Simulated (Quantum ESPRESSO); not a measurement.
```xyz
6
Lattice="-2.8933 2.8933 4.8084 2.8933 -2.8933 4.8084 2.8933 2.8933 -4.8084" Properties=species:S:1:pos:R:3 pbc="T T T"
Ge     0.0000     2.8933     2.4042
Ge     0.0000     0.0000     0.0000
Se     1.4467     1.4413     3.6063
Se     4.3347     1.4467     1.2021
Se     1.4467     1.4520    -1.2021
Se    -1.4413     1.4467     6.0105
```

Cell and atoms were relaxed with PBEsol from Materials Project entry mp-10074, within its symmetry.

Question: What does PBE (Quantum ESPRESSO, PseudoDojo norm-conserving, 86 Ry, no spin-orbit coupling) give for the electronic structure near the Fermi level?

Answer: The PBE gap is indirect, 1.39 eV, from Γ to Z; the smallest direct gap is 1.68 eV. Spin-orbit splittings are left out.

The structure is a Materials Project entry; no match was found in the copy of COD used, and its stability was not checked.
